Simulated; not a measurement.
PbI2:
```xyz
3
Lattice="4.5940 0.0000 0.0000 -2.2970 3.9786 0.0000 0.0000 0.0000 7.1278" Properties=species:S:1:pos:R:3 pbc="T T T"
Pb     0.0000     0.0000     0.0000
I      0.0000     2.6524     1.8705
I      2.2970     1.3262     5.2573
```

Relaxed with r²SCAN+D4.

**Question.** Map the valence electron density (e/Å³), cut off at 0.8 on the plane through (0.000, 0.000, 0.000) spanned by u = [0, 0, 1] and v = [1, -1, 0] in lattice vectors, from plane-wave PAW r²SCAN+D4.

**Answer.** x is the fraction of u, y of v (the angle between them is 90°; rows are the nearest grid lines); atoms in the plane: Pb at (0.00, 0.00), I at (0.26, 0.33), I at (0.74, 0.67).
```
y \ x   0.000  0.0833  0.194  0.278  0.361  0.444  0.556  0.639  0.722  0.806  0.917   1.00
------  -----  ------  -----  -----  -----  -----  -----  -----  -----  -----  -----  -----
1.00    0.800   0.800  0.135  0.024  0.009  0.004  0.004  0.009  0.024  0.135  0.800  0.800
0.925   0.800   0.800  0.094  0.026  0.012  0.006  0.008  0.019  0.039  0.109  0.800  0.800
0.850   0.297   0.168  0.046  0.027  0.016  0.010  0.032  0.099  0.183  0.192  0.223  0.297
0.775   0.064   0.032  0.023  0.020  0.014  0.015  0.117  0.489  0.800  0.732  0.185  0.064
0.700   0.058   0.017  0.013  0.012  0.010  0.021  0.252  0.800  0.800  0.800  0.297  0.058
0.625   0.056   0.018  0.015  0.014  0.011  0.021  0.241  0.800  0.800  0.800  0.285  0.056
0.550   0.044   0.034  0.065  0.071  0.044  0.024  0.104  0.416  0.800  0.601  0.141  0.044
0.450   0.044   0.141  0.601  0.800  0.416  0.104  0.024  0.044  0.071  0.065  0.034  0.044
0.375   0.056   0.285  0.800  0.800  0.800  0.241  0.021  0.011  0.014  0.015  0.018  0.056
0.300   0.058   0.297  0.800  0.800  0.800  0.252  0.021  0.010  0.012  0.013  0.017  0.058
0.225   0.064   0.185  0.732  0.800  0.489  0.117  0.015  0.014  0.020  0.023  0.032  0.064
0.150   0.297   0.223  0.192  0.183  0.099  0.032  0.010  0.016  0.027  0.046  0.168  0.297
0.0750  0.800   0.800  0.109  0.039  0.019  0.008  0.006  0.012  0.026  0.094  0.800  0.800
0.000   0.800   0.800  0.135  0.024  0.009  0.004  0.004  0.009  0.024  0.135  0.800  0.800
```

The density is the valence pseudo-density with augmentation charge, so density and ELF within about 1 Å of a nucleus are not all-electron values.

Space group P-3m1 (CdI2 type). The r²SCAN+D4 relaxation kept the symmetry of its start; of distortions, only those at the zone centre were tested. Scalar-relativistic: spin–orbit coupling is off unless named, which matters more the heavier the elements.

Potentials: the later of the program's two PAW sets.
